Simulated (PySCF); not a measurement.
## H3BN⁺ cation (charge +1, closed-shell singlet; SMILES without the charge: [BH]N): values from several kinds of calculation

```json
[
 {"quantity": "highest occupied level", "value": "-16.68 eV", "level": "B3LYP/def2-TZVPD, PySCF", "conditions": "[1]"},
 {"quantity": "highest occupied level", "value": "-15.54 eV", "level": "PBE/def2-TZVPD, PySCF", "conditions": "[1]"},
 {"quantity": "highest occupied level", "value": "-16.94 eV", "level": "PBE0/def2-TZVPD, PySCF", "conditions": "[1]"},
 {"quantity": "highest occupied level", "value": "-19.43 eV", "level": "ωB97X/def2-TZVPD, PySCF", "conditions": "[1]"},
 {"quantity": "orbital gap", "value": "7.57 eV", "level": "B3LYP/def2-TZVPD, PySCF", "conditions": "[1]"},
 {"quantity": "orbital gap", "value": "5.57 eV", "level": "PBE/def2-TZVPD, PySCF", "conditions": "[1]"},
 {"quantity": "orbital gap", "value": "8.14 eV", "level": "PBE0/def2-TZVPD, PySCF", "conditions": "[1]"},
 {"quantity": "orbital gap", "value": "13.16 eV", "level": "ωB97X/def2-TZVPD, PySCF", "conditions": "[1]"}
]
```

[1] gas phase, geometry TPSSh-D3(BJ)/def2-TZVP.

Each value carries the errors of the level beside it; levels differ from row to row.
